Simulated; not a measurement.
CuAu-type CmTl

The computed numbers are results of PBE+U (U_eff = 4 eV on Cm 5f), scalar-relativistic (collinear spin) in a plane-wave PAW code at 420 eV, 8×8×6 k-mesh, Gaussian smearing of 0.05 eV. The datasets are the program's generated set soft_2.

```
Cm Tl
1.0
     3.61767    0.00000    0.00000
     0.00000    3.61767    0.00000
     0.00000    0.00000    4.47430
Cm Tl
1 1
Direct
  0.00000 0.00000 0.00000
  0.50000 0.50000 0.50000
```

The structure was built from a prototype; whether the compound forms in it isn't claimed.

The geometry is fixed. Moments are started on Cm in several ways. q is the propagation vector of an order in a doubled cell, in units of this cell's reciprocal vectors; doubled cells take an equivalent mesh or are counted from a ferromagnetic run in the same cell, unless said otherwise. Energies count from the first row, the state in which the cell was relaxed.

The starts:
- ferromagnetic
- no spin polarisation
- antiparallel, q = (0, 0, 1/2)
- antiparallel, q = (0, 1/2, 0)
- antiparallel, q = (0, 1/2, 1/2)

(1) Which start ends lowest?

Answer:

(1) Lowest: antiparallel, q = (0, 0, 1/2).

```csv
start,largest typed moment (μB),ΔE (meV/atom),gap on the mesh (eV),P (GPa),final spin moments (μB)
ferromagnetic,8.00*,0.0,metal,-0.1,Cm 7.22
no spin polarisation,0.00,2969.9,metal,0.9,none
"antiparallel, q = (0, 0, 1/2)",7.00*,-12.3,metal,0.0,"Cm 7.27, -7.27"
"antiparallel, q = (0, 1/2, 0)",7.00*,-0.3,metal,0.1,"Cm 7.23, -7.23"
"antiparallel, q = (0, 1/2, 1/2)",7.00*,13.8,metal,-0.1,"Cm 7.21, -7.21"
```

A star marks runs that didn't start from the typed moments alone: they went on from the state of an earlier run.

The program noted a lower state or an instability beside: antiparallel, q = (0, 1/2, 0). The lower rows of the table may be what it saw.

The cell was relaxed in the state of the first row, and its shape doesn't suit: antiparallel, q = (0, 1/2, 0) (uneven stress of 1.3 GPa).

The row without spin polarisation prices the pairing of the open shell's electrons, in one of several fillings that the shell can take under U, not a magnetic ordering energy.

Only orders that fit these small cells were tried, so the real crystal's order may be another.

Scalar-relativistic only: spin–orbit splittings of the heavy atoms' levels are missing. Site moments are of spin, integrated over atomic spheres.

The open shells may stand above their lowest state.

Run times: 7 of the runs behind this (inputs of 2 to 4 atoms) needed 11 s to 1.8 min of wall time each (median 45 s), on 2 threads (processor not recorded). Among them: PBE+U single point (5 runs, 2 to 4 atoms), 11 to 62 s each; PBE+U fixed-volume relaxation (2 atoms), 65 s. This isn't a like-for-like benchmark. The program was a development build.
